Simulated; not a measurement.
**LuAl2Pb2: settings compared**

Run with:

```bash
dft run input.yaml --threads 1 --pin off --max-ram 2560MiB --backend cpu --events-out ev --progress --plain --runs-dir out
```

The input file (plane waves):

```yaml
crystal:
  lattice:
    - [4.587373, 0.0, 0.0]
    - [-2.293687, 3.972786, 0.0]
    - [0.0, 0.0, 7.294585]
  atoms:
    - { symbol: Al, position: [0.3333, 0.6667, 0.6415] }
    - { symbol: Al, position: [0.6667, 0.3333, 0.3585] }
    - { symbol: Lu, position: [0.0, 0.0, 0.0] }
    - { symbol: Pb, position: [0.3333, 0.6667, 0.25137] }
    - { symbol: Pb, position: [0.6667, 0.3333, 0.74863] }
  symmetry: { tolerance: 0.0003 }
kpoints:
  mp_grid: { grid: [5, 5, 3], shift: [0, 0, 0] }
magnetization:
  spin_polarized: false
scf:
  occupations: { method: fermi_dirac }
hamiltonian:
  pseudopotentials: { kind: paw }
  xc: r2scan
basis:
  ecutwfc: 500
output:
  forces: true
  stress: true
  eigenvalues: true
```

Origin of the cell: a known structure type with other elements, at an estimated volume, so it need not be a known compound.

The smearing width isn't typed, so it takes its default of 0.1 eV.

Output of this run (shortened):

```
SCF iter   1: F=—  HF=-39666.033803 eV  Δρ=7.53e-3  dr2=7.37e-2  dr2_τ=3.93e-2
SCF iter   2: F=—  HF=-39666.180381 eV  Δρ=1.01e-2  dr2=1.03e-1  dr2_τ=1.05e-2
SCF iter   3: F=—  HF=-39666.055059 eV  Δρ=3.00e-3  dr2=8.67e-3  dr2_τ=1.03e-3
SCF iter   4: F=—  HF=-39666.046647 eV  Δρ=6.29e-4  dr2=7.33e-4  dr2_τ=3.19e-5
SCF iter   5: F=—  HF=-39666.046672 eV  Δρ=1.16e-4  dr2=1.91e-5  dr2_τ=9.51e-7
SCF iter   6: F=—  HF=-39666.046683 eV  Δρ=4.38e-5  dr2=7.50e-6  dr2_τ=2.16e-7
SCF iter   7: F=—  HF=-39666.046683 eV  Δρ=1.23e-5  dr2=2.47e-7  dr2_τ=1.36e-8
SCF iter   8: F=-39666.046683 eV  HF=-39666.046683 eV  Δρ=3.13e-6  dr2=1.77e-8  dr2_τ=5.54e-10
SCF 1 converged in 8 iterations: F = -39666.046683 eV  dr2 = 1.77e-8
SCF converged after 8 iterations
Free energy (F): -39666.046683 eV
Harris-Foulkes:  -39666.046683 eV  (|F-HF|=1.96e-9)
Internal energy: -39665.992708 eV  (E = F + TS)
E sigma→0 (E₀):  -39666.019696 eV
Entropy (-TS):   -0.053975 eV (-10.795 meV/atom)
Fermi energy:    10.211640 eV
--- Per-component energies (eV) ---
  E_band       = -229.649376
  E_kinetic    = 1043.909593
  E_local      = -11131.375006  (includes V_loc(G=0)·N_el)
  E_nonlocal   = 1290.712684
  E_hartree    = 4756.899619
  E_xc         = -699.128723
  E_vxc        = -638.646271  (∫ρ·V_xc dr)
  E_paw        = -29207.338876  (= ΣΔE_a)
  E_vpaw       = -347.891269  (= ΣTr[D̂ρ^β])
  E_aug_tail   = 0.000052  (compensation charges beyond the density's cutoff)
  E_vtau       = 39.849133  (kinetic-family band-sum trace: ∫τ·v_τ [+ j·A + Jᵃ·Aᵃ] dr)
  E_ewald      = -5722.160364
  E_core_change = 2.488312  (= ΣΔE_core)
  E_smearing   = -0.053975  (= −TS)
  Σ components = -39666.046683   (vs F -39666.046683, Δ=0.00e0)
--- Forces (eV/Å), atoms counted from 1 ---
  atom   1  Al     0.000000    -0.000000     0.006499
  atom   2  Al    -0.000000     0.000000    -0.006499
  atom   3  Lu     0.000000    -0.000000     0.000000
  atom   4  Pb    -0.000000     0.000000    -0.468194
  atom   5  Pb     0.000000    -0.000000     0.468194
  max |Σ_I F_I| component: 5.78e-19 eV/Å
--- Stress (GPa, compression-positive) ---
        0.827872       0.000000      -0.000000
        0.000000       0.827872      -0.000000
       -0.000000      -0.000000      -3.128422
  P = ⅓ Tr σ = -0.4909 GPa (-4.909 kbar)
```

The same input was run again with these changes:

1. `kpoints.mp_grid.grid` [5, 5, 3] → [2, 2, 1]; `hamiltonian.xc` r2scan → pbesol; `accuracy` default → medium
2. `scf.initial_density.chi_scale` default → 0.0
3. `scf.mixing.algorithm` default → anderson; `scf.mixing.beta` default → 0.7; `basis.ecutwfc` 500 → "58.8 Ry"
4. `scf.occupations` { method: fermi_dirac } → { method: fixed }; `scf.max_iter` default → 50

```tsv
run	end	SCF iterations	P (GPa)	max force component (eV/Å)	moment (μB)	ΔE(σ→0) (meV/atom)
base	converged	8	-0.49	0.468	–	0
1	converged	7	-0.02	0.531	–	–
2	converged	11	-0.49	0.468	–	0.00
3	converged	8	-0.49	0.468	–	-0.77
4	input refused	0	–	–	–	–
```

Energies are compared only where functional, datasets, charge and starting cell are the same.

Not properties of the system: run 1 (too coarse or loose: `kpoints.mp_grid.grid` = [2, 2, 1]).

Caveats of the base run: no moments, though an odd count or open d shells may carry them; no spin-orbit coupling, though heavy elements are present; the k mesh is coarse if the cell is a metal.

Time of the base run: 9.1 s on 1 thread of Arm Neoverse V2 (shared host), peak memory 0.71 GiB, from the program's own first density.
